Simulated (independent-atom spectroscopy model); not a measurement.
**X-ray reflectivity of ZrO₂ / Nb / In / Sc / SrTiO₃**

Model calculation of the specular X-ray reflectivity by Parratt recursion with Névot-Croce roughness and Henke factors; no beam divergence or background; θ is the grazing angle of incidence, not 2θ. Photon energy 8047.8 eV; layers from the top.

```csv
layer,density (g/cm³),thickness (nm),roughness of its top (nm)
ZrO₂,5.19,1.8,0.6
Nb,7.45,5.9,0.6
In,6.94,6.13,0.52
Sc,2.65,11,0.77
SrTiO₃,5.12,substrate,0.85
```

```
θ (°)  log₁₀ R
 0.09    -0.01
 0.13    -0.02
 0.17    -0.03
 0.21    -0.04
 0.25    -0.05
 0.29    -0.15
 0.33    -0.12
 0.37    -0.28
 0.41    -0.67
 0.45    -1.12
 0.49    -1.55
 0.53    -2.11
 0.57    -1.82
 0.61    -1.69
 0.65    -1.92
 0.69    -2.59
 0.73    -3.99
 0.77    -3.01
 0.81    -2.91
 0.85    -2.96
 0.89    -2.87
 0.93    -2.85
 0.97    -3.07
 1.01    -3.70
 1.05    -5.75
 1.09    -3.97
 1.13    -3.81
 1.17    -4.03
 1.21    -4.34
 1.25    -4.43
 1.29    -4.72
 1.33    -6.20
 1.37    -4.76
 1.41    -4.27
 1.45    -4.19
 1.49    -4.36
 1.53    -4.75
 1.57    -5.21
 1.61    -5.46
 1.65    -5.68
 1.69    -5.47
 1.73    -5.08
 1.77    -4.93
 1.81    -5.01
 1.85    -5.27
 1.89    -5.53
 1.93    -5.48
 1.97    -5.39
 2.01    -5.40
 2.05    -5.44
```

The reflectivity stays below one half from 0.41° on. Away from its ends the grid shows 8 minima deeper than 0.02 in log₁₀ R, and log₁₀ R is -5.4 at 2.05°.
